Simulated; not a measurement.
Si2Ni (fluorite or antifluorite type, Fm-3m) at seven volumes, DFT-PBEsol with PAW potentials, scaled uniformly. One row is withheld.

```json
[
 {"V (Å³/atom)": "11.863", "P (GPa)": "?"},
 {"V (Å³/atom)": "12.254", "P (GPa)": "11.44"},
 {"V (Å³/atom)": "12.646", "P (GPa)": "5.19"},
 {"V (Å³/atom)": "13.037", "P (GPa)": "0.00"},
 {"V (Å³/atom)": "13.428", "P (GPa)": "-4.32"},
 {"V (Å³/atom)": "13.819", "P (GPa)": "-8.02"},
 {"V (Å³/atom)": "14.210", "P (GPa)": "-11.10"}
]
```

Question: Fit the shown pressures and predict the withheld one.

Answer: P = (3/2)B₀(x^(7/2) − x^(5/2))[1 + (3/4)(B′ − 4)(x − 1)] with x = (V₀/V)^(2/3). Least squares on the six rows gives V₀ = 13.038 Å³/atom, B₀ = 159 GPa, B′ = 4.83. At V = 11.863, x = 1.0650 and P = 18.88 GPa. The run itself gave 18.85 GPa.

The cell was relaxed with PBEsol under the symmetry of its start; of distortions, only those at the zone centre were tested. The run is not spin-polarised.

Potentials: the earlier of the program's two PAW sets. The files were generated under PBE; for other functionals the program regenerates the frozen cores, and for LDA and PBEsol the local potential too.
